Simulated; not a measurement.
A CoSn₂ cell: a crystal with Co and Sn atoms exchanged, relaxed.

```
CELL_PARAMETERS angstrom
0.20891 6.54526 -5.57126
-6.72488 -0.18525 5.59879
6.74757 0.25524 5.62519
ATOMIC_POSITIONS crystal
Co 0.49249 0.86548 0.34879
Co 0.05491 0.64813 0.69772
Sn 0.55561 0.26412 0.95490
Sn 0.06365 0.24104 0.15696
Co 0.49071 0.11400 0.63245
Sn 0.05169 0.96963 0.85542
Sn 0.43805 0.58712 0.13073
Sn 0.91377 0.42093 0.36487
Sn 0.46270 0.12954 0.33413
Sn 0.13126 0.87507 0.54772
Sn 0.75636 0.78968 0.98765
Sn 0.09398 0.69016 0.17337
Co 0.09870 0.00262 0.30979
Sn 0.68575 0.58717 0.48528
Sn 0.13841 0.38660 0.74425
Co 0.68477 0.04010 0.88750
Sn 0.84534 0.00652 0.39458
Sn 0.42450 0.74807 0.58026
Sn 0.83387 0.41695 0.78665
Co 0.38816 0.28583 0.13664
Sn 0.37102 0.34658 0.58355
Co 0.79343 0.07081 0.67991
Sn 0.41638 0.87599 0.98473
Co 0.78502 0.61662 0.21910
```

Level of theory: DFT PBE, scalar-relativistic, plane waves, PAW.

Settings: cutoff 420 eV, Γ-centred mesh 3×3×4 on the computed 24-atom cell, Gaussian smearing of 0.10 eV; collinear spin from starting moments 3 3 0 0 3 0 0 0 0 0 0 0 3 0 0 3 0 0 0 3 0 3 0 3 μB.

Question: Describe its local order.

Answer: Counting as bonded all pairs within 1.3 times the summed covalent radii:

| atom → neighbour | mean count | mean length (Å) | spread (Å) |
| --- | --- | --- | --- |
| Co → Co | 2.00 | 2.78 | 0.24 |
| Co → Sn | 6.38 | 2.70 | 0.17 |
| Sn → Co | 3.19 | 2.70 | 0.17 |
| Sn → Sn | 7.00 | 3.29 | 0.17 |

Angles between all pairs of such bonds at an atom (mean ± spread): 98 ± 32° at Co, 96 ± 34° at Sn.

Question: Does it have a gap?

Answer: It has no gap on the mesh. One magnetic start was tried.


The relaxation stopped before its thresholds.

The k mesh is coarse.

Cost: 2 runs of about 66 core-minutes in all (earlier runs that led there not counted), on AMD EPYC 9R45 (Zen 5) (shared hosts).